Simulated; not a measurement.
**A decomposition energy, worked out: Si3Mo**

Theory: DFT PBE, scalar-relativistic, plane waves, PAW. All cells share a 420 eV cutoff and Γ-centred k meshes spaced at most about 0.3 Å⁻¹ (about 0.25 or finer for metals, 2π included). No spin polarisation.

The zero of energy is the elements' standard structures at the same level; no fitted shifts are applied.

All energies are static (0 K, no zero-point motion).

A trial structure of Si3Mo (reached from: Ta3Au type (Pm-3n); relaxed: space group Pm-3n (No. 223), a = 4.812 Å) has a formation energy of 0.021 eV/atom. It holds Si–Si chains (shortest 2.41 Å). At its composition the lowest mixture among the elements and 5 reference phases computed alike (others may be missing) consists of these:

```json
{"phase": "Si (solid)", "source": "element", "ΔE_f (eV/atom)": "-0.001"}
{"phase": "Si2Mo (I4/mmm)", "source": "COD", "ΔE_f (eV/atom)": "-0.494"}
```

The lowest database cell of Si (-0.001) lies slightly below the reference, hence the non-zero entry.

**Question.** Write the balanced decomposition and find its energy per atom, per formula unit and per mole of formula units.

**Answer.** Balancing Si and Mo gives Si3Mo → Si + Si2Mo. The left side holds 4 atoms, and the products take 1/4 (Si) and 3/4 (Si2Mo) of them. The mixture therefore lies at 1/4 × (-0.001) + 3/4 × (-0.494) = -0.371 eV/atom. The reaction energy is -0.371 − (0.021) = -0.392 eV/atom. Times 4 atoms that is -1.568 eV per Si3Mo, and times 96.485 it is -151 kJ per mole of Si3Mo. Decomposition is downhill, so the trial structure is unstable against this mixture.
